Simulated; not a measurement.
According to HSE06 in a plane-wave PAW code, GeTe in the rock salt structure (Fm-3m) relaxes to a = 5.973 Å. Te has 6 nearest neighbours from 2.99 Å (octahedral); Ge has 6 nearest neighbours from 2.99 Å (octahedral).

It is gapped at this level: 0.49 eV (direct). The valence maximum lies at L and the conduction minimum at L (4 equivalent valleys).

An equation-of-state fit gives a bulk modulus of 54.8 GPa. Bader charges are Te -0.52, Ge +0.52 e.

This is a known high-temperature phase of the composition, computed here at zero pressure and temperature. The HSE06 relaxation kept the symmetry of its start; its stability against distortions is not shown here. The hybrid was solved on a coarse mesh, the path and, where they were found, the r²SCAN edge points; its band edges are the extreme levels among these. Spin–orbit coupling is left out wherever it is not named.

Potentials: the later of the program's two PAW sets.
